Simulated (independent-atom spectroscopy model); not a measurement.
**X-ray reflectivity of HfN / SiO₂ / MgO**

Model calculation of the specular X-ray reflectivity by Parratt recursion with Névot-Croce roughness and Henke factors; no beam divergence or background; θ is the grazing angle of incidence, not 2θ. Photon energy 8047.8 eV; layers from the top.

```
layer  density (g/cm³)  thickness (nm)  roughness of its top (nm)
  HfN            13.17            1.87                        0.6
 SiO₂             2.04            34.2                       0.62
  MgO             3.58       substrate                       0.56
```

| θ (°) | log₁₀ R |
| --- | --- |
| 0.08 | -0.02 |
| 0.11 | -0.02 |
| 0.14 | -0.03 |
| 0.17 | -0.04 |
| 0.2 | -0.06 |
| 0.23 | -0.77 |
| 0.26 | -0.13 |
| 0.29 | -0.52 |
| 0.32 | -0.55 |
| 0.35 | -1.05 |
| 0.38 | -0.99 |
| 0.41 | -0.88 |
| 0.44 | -1.12 |
| 0.47 | -1.33 |
| 0.5 | -1.20 |
| 0.53 | -1.23 |
| 0.56 | -1.45 |
| 0.59 | -1.55 |
| 0.62 | -1.46 |
| 0.65 | -1.52 |
| 0.68 | -1.72 |
| 0.71 | -1.78 |
| 0.74 | -1.71 |
| 0.77 | -1.78 |
| 0.8 | -1.96 |
| 0.83 | -2.02 |
| 0.86 | -1.96 |
| 0.89 | -2.02 |
| 0.92 | -2.19 |
| 0.95 | -2.26 |
| 0.98 | -2.22 |
| 1.01 | -2.27 |
| 1.04 | -2.43 |
| 1.07 | -2.52 |
| 1.1 | -2.48 |
| 1.13 | -2.52 |
| 1.16 | -2.68 |
| 1.19 | -2.78 |
| 1.22 | -2.75 |
| 1.25 | -2.78 |

The reflectivity stays below one half from 0.29° on. Away from its ends the grid shows 9 minima deeper than 0.02 in log₁₀ R, and log₁₀ R is -2.8 at 1.25°.
